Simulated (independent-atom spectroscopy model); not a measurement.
X-ray reflectivity of Ti / Al₂O₃ / InP

Simulated: specular X-ray reflectivity by Parratt recursion with Névot-Croce roughness and Henke factors; no beam divergence or background; θ is the grazing angle of incidence, not 2θ. Photon energy 10000 eV; layers from the top.

```csv
layer,density (g/cm³),thickness (nm),roughness of its top (nm)
Ti,4.39,3.49,0.71
Al₂O₃,3.54,21.9,0.81
InP,4.81,substrate,0.67
```

(θ (°), log₁₀ R): (0.080, -0.01), (0.110, -0.02), (0.140, -0.03), (0.170, -0.04), (0.200, -0.06), (0.230, -0.30), (0.260, -0.72), (0.290, -1.43), (0.320, -1.66), (0.350, -1.55), (0.380, -1.82), (0.410, -2.23), (0.440, -2.21), (0.470, -2.17), (0.500, -2.37), (0.530, -2.71), (0.560, -2.78), (0.590, -2.70), (0.620, -2.81), (0.650, -3.11), (0.680, -3.33), (0.710, -3.26), (0.740, -3.27), (0.770, -3.49), (0.800, -3.83), (0.830, -3.87), (0.860, -3.77), (0.890, -3.88), (0.920, -4.22), (0.950, -4.47), (0.980, -4.32), (1.010, -4.30), (1.040, -4.52), (1.070, -4.90), (1.100, -4.86), (1.130, -4.71), (1.160, -4.79), (1.190, -5.11), (1.220, -5.31), (1.250, -5.13)

The reflectivity stays below one half from 0.23° on. Away from its ends the grid shows 8 minima deeper than 0.02 in log₁₀ R, and log₁₀ R is -5.1 at 1.25°.
